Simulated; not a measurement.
Input:

TePb:
```
TePb
1.0
    0.00000     3.28448     3.28448
    3.28448     0.00000     3.28448
    3.28448     3.28448     0.00000
Te Pb
1 1
Direct
  0.00000   0.00000   0.00000
  0.50000   0.50000   0.50000
```

This is the PBE-relaxed structure.

### Question
All from DFT-PBE with PAW potentials, unless another level is named. Give the band gap.

### Answer
0.83 eV (direct).

### Question
Give the electron effective mass.

### Answer
0.11, 0.11, 0.32 mₑ (principal values).

### Question
What about the formation energy from the elements (no fitted shifts)?

### Answer
-0.41 eV/atom.

Space group Fm-3m (rock salt). The PBE relaxation kept the symmetry of its start. The references are the lowest solids computed at this level, not always the standard phases. Scalar-relativistic: spin–orbit coupling is off unless named, which matters more the heavier the elements.

Potentials: the earlier of the program's two PAW sets.
